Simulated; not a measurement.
Input:

MoPt$_{2}$:
```
MoPt2
1.0
   -1.38921     1.98737     4.18041
    1.38921    -1.98737     4.18041
    1.38921     1.98737    -4.18041
Mo Pt
1 2
Direct
  0.00000   0.00000   0.00000
  0.66318   0.66318   0.00000
  0.33682   0.33682   0.00000
```

This is the PBE-relaxed structure.

All from the unnamed program at the PBE level (PAW), unless another level is named. Predict the bulk modulus (Birch–Murnaghan fit).

271 GPa.

Predict the highest zone-centre frequency.

175 cm^-1.

Space group Immm. The first step of the workflow began from a Materials Project structure, measured or hypothetical; the Crystallography Open Database files this formula in space group No. 71, but the cells were not matched. Whether it is the stable phase at ambient conditions was not checked. The cell was relaxed with PBE under the symmetry of its start; of distortions, only those at the zone centre were tested. The run is not spin-polarised. As this level gives no gap, phonon frequencies hold no LO–TO term and depend on the k-mesh and smearing (Fermi–Dirac, 0.1 eV here). Scalar-relativistic: spin–orbit coupling is off unless named, which matters more the heavier the elements.

Potentials: the later of the program's two PAW sets.
